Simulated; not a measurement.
Input file for the program:

Input:
```yaml
crystal:
  lattice:
    - [0.0, 2.0540269429, 2.0540269429]
    - [2.0540269429, 0.0, 2.0540269429]
    - [2.0540269429, 2.0540269429, 0.0]
  atoms:
    - { symbol: Au, position: [0.0, 0.0, 0.0] }
kpoints:
  mp_grid: { grid: [17, 17, 17] }
hamiltonian:
  xc: r2scan
  dispersion: d4
  pseudopotentials: { kind: paw }
scf:
  occupations: { method: gaussian, width: 0.1 }
relax:
  f_tol: 0.01
  max_steps: 60
  cell: { stress_tol: 0.015 }
output: { eigenvalues: true }
```

Output (shortened):

```
Pseudopotential: Au, paw, valence charge 19
Functional definition: r2SCAN
Crystal: 1 atoms, lattice volume = 17.332 Å³
Basis set: ecut = 500 eV, 459 PW (Γ), exchange–correlation on 96×96×96 points (64 copies of the dense FFT grid, shifted against one another)
Bands: 14, of which v1, the nominal top of the filled ones, is band 10 counted from 1 (9 counted from 0)
Symmetry: 48 space group operations
Space group: Fm-3m (ITA 225), of the structure as read, at distance tolerance 2.6e-5 Å
k-points: 165 of 4913
SCF iter   1: F=—  HF=-13163.739841 eV  |F-HF|=—  |Δ(HF+E_count)|=         —  Δρ=1.46e-2  dr2=3.80e-2  dr2_τ=3.08e-3  ethr=1.77e-3  ⟨swp⟩=4.8  Hψ=11941  notcnv=0
preconditioner: auto → none
SCF iter   2: F=—  HF=-13163.731774 eV  |F-HF|=—  |Δ(HF+E_count)|=   8.07e-3  Δρ=5.92e-3  dr2=5.73e-3  dr2_τ=1.03e-3  ethr=2.00e-4  ⟨swp⟩=1.1  Hψ=3653  notcnv=0  defer=13
SCF iter   3: F=—  HF=-13163.732166 eV  |F-HF|=—  |Δ(HF+E_count)|=   3.92e-4  Δρ=1.45e-3  dr2=2.66e-4  dr2_τ=1.74e-5  ethr=3.01e-5  ⟨swp⟩=2.2  Hψ=2991  notcnv=0  defer=13
SCF iter   4: F=—  HF=-13163.732301 eV  |F-HF|=—  |Δ(HF+E_count)|=   1.36e-4  Δρ=4.33e-4  dr2=3.12e-5  dr2_τ=1.98e-6  ethr=1.40e-6  ⟨swp⟩=2.0  Hψ=3829  notcnv=0  defer=13
SCF iter   5: F=—  HF=-13163.732291 eV  |F-HF|=—  |Δ(HF+E_count)|=   1.00e-5  Δρ=4.52e-5  dr2=3.02e-7  dr2_τ=8.87e-9  ethr=1.64e-7  ⟨swp⟩=2.1  Hψ=3072  notcnv=0  defer=13
SCF iter   6: F=-13163.732291 eV  HF=-13163.732291 eV  |F-HF|=4.87e-9  |Δ(HF+E_count)|=   1.25e-8  Δρ=7.99e-6  dr2=9.51e-9  dr2_τ=2.78e-10  ethr=5.26e-10  ⟨swp⟩=6.1  Hψ=9940  notcnv=0
SCF 1 converged in 6 iterations: F = -13163.732291 eV  dr2 = 9.51e-9
relax step   1: F+E_penalty+E_count = -13163.73229133 eV  Δ(F+E_penalty+E_count) = +0.000e0 eV  max|allowed force component| = 0.000e0 eV/Å  Δτ_max = 0.0000 Å  P = +0.053 GPa  Ω = 17.332 Å³  (6 SCF iters, dr2 threshold 1.00e-7 eV, accepted)
Crystal: 1 atoms, lattice volume = 17.348 Å³
iter 1 solved again at ethr=1.02e-8 eV; its pass at ethr=3.10e-3 eV (dr2=1.94e-6 eV) is discarded
SCF iter   1: F=—  HF=-13163.732249 eV  |F-HF|=—  |Δ(HF+E_count)|=         —  Δρ=1.13e-4  dr2=2.47e-6  dr2_τ=2.67e-5  ethr=1.02e-8  ⟨swp⟩=2.2  Hψ=14869  notcnv=0
preconditioner: auto → none
SCF iter   2: F=—  HF=-13163.732281 eV  |F-HF|=—  |Δ(HF+E_count)|=   3.25e-5  Δρ=9.57e-5  dr2=1.45e-6  dr2_τ=2.79e-7  ethr=1.02e-8  ⟨swp⟩=2.1  Hψ=3538  notcnv=0
SCF iter   3: F=—  HF=-13163.732281 eV  |F-HF|=—  |Δ(HF+E_count)|=   4.53e-7  Δρ=3.29e-5  dr2=1.47e-7  dr2_τ=1.48e-8  ethr=7.66e-9  ⟨swp⟩=2.2  Hψ=3170  notcnv=0
SCF iter   4: F=—  HF=-13163.732281 eV  |F-HF|=—  |Δ(HF+E_count)|=   3.22e-8  Δρ=1.23e-5  dr2=2.86e-8  dr2_τ=1.93e-9  ethr=7.72e-10  ⟨swp⟩=2.0  Hψ=3888  notcnv=0
SCF iter   5: F=-13163.732281 eV  HF=-13163.732281 eV  |F-HF|=4.09e-9  |Δ(HF+E_count)|=   5.98e-9  Δρ=5.72e-6  dr2=6.18e-9  dr2_τ=1.94e-10  ethr=3.75e-11  ⟨swp⟩=4.0  Hψ=6827  notcnv=0
SCF 2 converged in 5 iterations: F = -13163.732281 eV  dr2 = 6.18e-9
relax step   2: F+E_penalty+E_count = -13163.73228077 eV  Δ(F+E_penalty+E_count) = +1.056e-5 eV  max|allowed force component| = 0.000e0 eV/Å  Δτ_max = 0.0000 Å  P = -0.099 GPa  Ω = 17.348 Å³  energy of the carried Pulay correction = -8.232e-6 eV  (5 SCF …
Crystal: 1 atoms, lattice volume = 17.338 Å³
iter 1 solved again at ethr=4.15e-9 eV; its pass at ethr=3.10e-3 eV (dr2=7.89e-7 eV) is discarded
SCF iter   1: F=—  HF=-13163.732276 eV  |F-HF|=—  |Δ(HF+E_count)|=         —  Δρ=7.27e-5  dr2=1.00e-6  dr2_τ=1.13e-5  ethr=4.15e-9  ⟨swp⟩=2.1  Hψ=14867  notcnv=0
preconditioner: auto → none
SCF iter   2: F=—  HF=-13163.732290 eV  |F-HF|=—  |Δ(HF+E_count)|=   1.37e-5  Δρ=6.16e-5  dr2=6.03e-7  dr2_τ=1.15e-7  ethr=4.15e-9  ⟨swp⟩=2.1  Hψ=3533  notcnv=0
SCF iter   3: F=—  HF=-13163.732289 eV  |F-HF|=—  |Δ(HF+E_count)|=   1.87e-7  Δρ=2.14e-5  dr2=6.23e-8  dr2_τ=6.21e-9  ethr=3.17e-9  ⟨swp⟩=2.2  Hψ=3153  notcnv=0
SCF iter   4: F=—  HF=-13163.732289 eV  |F-HF|=—  |Δ(HF+E_count)|=   1.44e-8  Δρ=7.89e-6  dr2=1.18e-8  dr2_τ=7.83e-10  ethr=3.28e-10  ⟨swp⟩=2.0  Hψ=3885  notcnv=0
SCF iter   5: F=—  HF=-13163.732289 eV  |F-HF|=—  |Δ(HF+E_count)|=   2.42e-9  Δρ=3.80e-6  dr2=2.71e-9  dr2_τ=8.97e-11  ethr=6.19e-11  ⟨swp⟩=1.5  Hψ=2699  notcnv=0
SCF iter   6: F=—  HF=-13163.732289 eV  |F-HF|=—  |Δ(HF+E_count)|=  4.89e-10  Δρ=1.80e-6  dr2=5.98e-10  dr2_τ=2.54e-11  ethr=1.43e-11  ⟨swp⟩=1.8  Hψ=3012  notcnv=0
SCF iter   7: F=—  HF=-13163.732289 eV  |F-HF|=—  |Δ(HF+E_count)|=  1.31e-10  Δρ=7.20e-7  dr2=9.48e-11  dr2_τ=4.78e-12  ethr=3.15e-12  ⟨swp⟩=2.0  Hψ=3171  notcnv=0
SCF iter   8: F=—  HF=-13163.732289 eV  |F-HF|=—  |Δ(HF+E_count)|=  2.55e-11  Δρ=1.37e-7  dr2=3.37e-12  dr2_τ=1.82e-13  ethr=4.99e-13 (applied; sched 1.00e-12)  ⟨swp⟩=2.4  Hψ=3112  notcnv=0
SCF iter   9: F=-13163.732289 eV  HF=-13163.732289 eV  |F-HF|=1.82e-12  |Δ(HF+E_count)|=  5.46e-12  Δρ=5.86e-9  dr2=4.34e-15  dr2_τ=3.91e-16  ethr=1.00e-12  ⟨swp⟩=4.7  Hψ=7385  notcnv=0
SCF 3 converged in 9 iterations: F = -13163.732289 eV  dr2 = 4.34e-15
relax step   3: F+E_penalty+E_count = -13163.73228941 eV  Δ(F+E_penalty+E_count) = +1.919e-6 eV  max|allowed force component| = 0.000e0 eV/Å  Δτ_max = 0.0000 Å  P = +0.000 GPa  Ω = 17.338 Å³  energy of the carried Pulay correction = -2.886e-6 eV  (9 SCF iters, accepted)
Crystal: 1 atoms, lattice volume = 17.338 Å³
iter 1 solved again at ethr=7.62e-10 eV; its pass at ethr=3.10e-3 eV (dr2=1.45e-7 eV) is discarded
SCF iter   1: F=—  HF=-13163.732291 eV  |F-HF|=—  |Δ(HF+E_count)|=         —  Δρ=6.46e-7  dr2=8.93e-12  dr2_τ=6.56e-11  ethr=7.62e-10  ⟨swp⟩=4.0  Hψ=20021  notcnv=0
preconditioner: auto → none
SCF iter   2: F=—  HF=-13163.732291 eV  |F-HF|=—  |Δ(HF+E_count)|=  2.02e-10  Δρ=2.95e-7  dr2=1.85e-12  dr2_τ=3.11e-12  ethr=4.70e-14 (applied; sched 1.00e-12)  ⟨swp⟩=2.8  Hψ=4159  notcnv=0
SCF iter   3: F=-13163.732291 eV  HF=-13163.732291 eV  |F-HF|=9.09e-12  |Δ(HF+E_count)|=  5.46e-12  Δρ=9.70e-8  dr2=5.05e-13  dr2_τ=5.00e-13  ethr=1.00e-12  ⟨swp⟩=5.9  Hψ=10190  notcnv=0
SCF 4 converged in 3 iterations: F = -13163.732291 eV  dr2 = 5.05e-13
relax step   4: F+E_penalty+E_count = -13163.73229146 eV  Δ(F+E_penalty+E_count) = -2.050e-6 eV  max|allowed force component| = 0.000e0 eV/Å  Δτ_max = 0.0000 Å  P = +0.000 GPa  Ω = 17.338 Å³  stress off target by 2.21e-4 GPa  SCF on the basis re-selected at …
basis re-selected at this cell: Δ(F+E_penalty+E_count) = -2.050e-6 eV, ΔP = +0.000 GPa vs the last step
SCF converged after 3 iterations
Stability not checked: this state was not tested for a lower state beside it, because too few of the mixer's solves of this state at the end of the SCF gave a …
Free energy (F): -13163.732291 eV
Harris-Foulkes:  -13163.732291 eV  (|F-HF|=9.09e-12)
Internal energy: -13163.730241 eV  (E = F + TS)
E sigma→0 (E₀):  -13163.731266 eV
Entropy (-TS):   -0.002050 eV (-2.050 meV/atom)
Fermi energy:    20.169624 eV
--- Per-component energies (eV) ---
  E_band       = -233.741695
  E_kinetic    = 605.470938
  E_local      = -1735.806267  (includes V_loc(G=0)·N_el)
  E_nonlocal   = 75.951458
  E_hartree    = 740.898069
  E_xc         = -218.073813
  E_vxc        = -306.710646  (∫ρ·V_xc dr)
  E_paw        = -9731.279836  (= ΣΔE_a)
  E_vpaw       = -375.366648  (= ΣTr[D̂ρ^β])
  E_aug_tail   = 0.000709  (compensation charges beyond the density's cutoff)
  E_vtau       = 20.922589  (kinetic-family band-sum trace: ∫τ·v_τ [+ j·A + Jᵃ·Aᵃ] dr)
  E_ewald      = -2900.489039
  E_disp       = -0.226137  (pairwise vdW)
  E_core_change = -0.176324  (= ΣΔE_core)
  E_smearing   = -0.002050  (= −TS)
  E_closure    =  0.000000  (closes the sum)
  Σ components = -13163.732291   (vs F -13163.732291, Δ=0.00e0)
  [band-id]    e_kinetic+e_local+e_nonlocal+2·e_hartree+e_vxc+e_vpaw+e_augmentation_tail+e_vtau = -233.741730   (vs E_band -233.741695, Δ=-3.51e-5)
--- Forces (eV/Å), atoms counted from 1 ---
  atom   1  Au     0.00000000     0.00000000     0.00000000
  max |Σ_I F_I| component: 0.0 eV/Å
--- Stress (GPa, compression-positive) ---
        0.000221       0.000000       0.000000
        0.000000       0.000221       0.000000
        0.000000       0.000000       0.000221
  P = ⅓ Tr σ = 0.0002 GPa (0.002 kbar)
--- Band table (eV; the first three rows and the last of 165) ---
  k-point 0: bands = ["-87.5663", "-38.3346", "-38.3346", "-38.3346", "10.1186", "15.1492", "15.1492", "15.1492", "16.6362", "16.6362", "35.1806", "39.1959", "39.1959", "39.1959"]
  k-point 1: bands = ["-87.5659", "-38.3421", "-38.3357", "-38.3357", "10.2426", "15.1108", "15.1913", "15.1913", "16.6178", "16.6178", "35.3203", "38.4130", "39.3373", "39.3373"]
  k-point 2: bands = ["-87.5648", "-38.3635", "-38.3390", "-38.3390", "10.6026", "15.0172", "15.2986", "15.2986", "16.5835", "16.5835", "35.5921", "36.8261", "39.7322", "39.7322"]
  k-point 164: bands = ["-87.5506", "-38.4882", "-38.4750", "-38.4186", "13.9403", "14.5403", "14.8765", "16.5417", "18.1429", "24.4949", "26.4545", "27.0297", "30.0414", "42.9656"]
--- Relaxed structure (3 steps of the walk, 2 accepted, 1 SCFs on fresh bases) ---
  F+E_penalty+E_count = -13163.73229146 eV   max|allowed force component| = 0.000e0 eV/Å   (the final SCF, on the basis selected at the relaxed cell)
  cell:  # Å, volume = 17.3377 Å³
    - [0.0, 2.054253602412547, 2.054253602412547]
    - [2.054253602412547, 0.0, 2.054253602412547]
    - [2.054253602412547, 2.054253602412547, 0.0]
  atoms:
    - { symbol: Au, position: [0.0, 0.0, 0.0] }
```

Cost: around 30 core-seconds (rough) on shared cores.

The cell was relaxed with r²SCAN+D4 under the symmetry of its start. The pairwise dispersion correction was not fitted to metals. Spin–orbit coupling is left out wherever it is not named.

Potentials: the later of the program's two PAW sets.

The program is a plane-wave DFT code.
